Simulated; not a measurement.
The elements of this relaxed trial crystal are hidden behind letters.

```
lattice vectors (Å)
   5.1378    0.0000    0.0000
   0.0000    5.1378    0.0000
   0.0000    0.0000    5.1378
fractional positions
X 0.0000 0.0000 0.0000
Z 0.5000 0.0000 0.5000
Z 0.0000 0.5000 0.5000
Z 0.5000 0.5000 0.0000
Q 0.5000 0.5000 0.5000
Q 0.0000 0.5000 0.0000
Q 0.5000 0.0000 0.0000
Q 0.0000 0.0000 0.5000
```

Method: DFT PBE, scalar-relativistic, plane waves, PAW. The final run on the 8-atom cell used 420 eV, a Γ-centred 8×8×8 mesh, 0.10 eV smearing and no spin polarisation.

- Space group: Pm-3m (No. 221)
- Conventional cell: a = 5.138 Å
- Volume per atom: 16.95 Å³
- Density: 4.27 g/cm³
- Energy over the elements: −0.73 eV/atom
- Gap on the 8×8×8 mesh of the 8-atom cell: 0 eV (the bands overlap slightly)

Energies are uncorrected and count from the elements' standard states at the same level.

Question: X is an s-block element of period 3, Z is a d-block element of period 4 and Q is a p-block element of period 3. Which elements are they?

Answer: X = Mg, Z = Zn, Q = S, so the formula is MgZn3S4. Density times volume gives a mean mass of 4.27 × 16.95/1.6605 = 43.6 u per atom, and this set has 43.6 u. Mg is surrounded by 6 S at 2.57 Å; Zn has 6 S at 2.57 Å; S on a site of symmetry m-3m has 6 Zn at 2.57 Å; 1 more site not described. Other sets within the hints have nearly the same mass, so mass alone doesn't settle it; this one was computed.

The zero gap may come from the functional, which often closes small gaps. A structure relaxed within its symmetry needn't be a true minimum.

Wall time of the runs with 8 atoms in the input, where recorded: PBE single point, 2.2 s; PBE cell relaxation (2 runs), 10 to 30 s each. They ran on one thread of Intel Xeon 6975P-C (Granite Rapids). Launch command: `dft run input.yaml --threads 1 --pin off --max-ram 2560MiB --backend cpu --events-out ev --progress --plain --runs-dir out`. The times give a sense of scale, and aren't a controlled comparison. The hosts were shared, and the program was a development build.
